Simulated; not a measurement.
The relaxed structure here is a generated cell of TiC: the first start was made by placing the elements on the sites of a structure type, and the end was not matched to a known phase here, so it may be hypothetical. Known forms of TiC include space group No. 225.

The end point of a relaxation of TiC. Calculation: r2SCAN (plane waves to 500 eV, PAW, scalar-relativistic).

```cif
data_CTi
_chemical_formula_sum 'C1 Ti1'
_space_group_name_H-M_alt 'P 1'
_space_group_IT_number 1
_cell_length_a 2.70340
_cell_length_b 2.70340
_cell_length_c 2.70340
_cell_angle_alpha 90.000
_cell_angle_beta 90.000
_cell_angle_gamma 90.000
loop_
_space_group_symop_operation_xyz
  'x, y, z'
loop_
_atom_site_label
_atom_site_type_symbol
_atom_site_fract_x
_atom_site_fract_y
_atom_site_fract_z
_atom_site_occupancy
C1 C 0.00000 0.00000 0.00000 1
Ti1 Ti 0.50000 0.50000 0.50000 1
```

**Question.** Determine the symmetry and give the standard cell with its independent sites.

**Answer.** Space group Pm-3m (No. 221); a = 2.7034 Å, b = 2.7034 Å, c = 2.7034 Å, α = 90.00°, β = 90.00°, γ = 90.00°

| atom | site | symmetry | x | y | z |
|---|---|---|---|---|---|
| C | 1a | m-3m | 0.0000 | 0.0000 | 0.0000 |
| Ti | 1b | m-3m | 0.5000 | 0.5000 | 0.5000 |

This is the CsCl type.

**Question.** Give the shortest distances between elements (the closest pairs, up to four, under 3.6 Å).

**Answer.** C–Ti 2.34 Å; C–C 2.70 Å; Ti–Ti 2.70 Å.

- Volume per atom = 9.88 Å³
- Band gap = zero (metallic)
- Density of states at the Fermi level = about 1.5 states/eV/atom (0.05 eV Fermi–Dirac broadening, 17×17×17 k-mesh)

No spin polarisation in the result. A magnetic state may lie lower.

The run could not lose the symmetry of its start: the end is stationary, and may be a saddle point rather than a minimum.
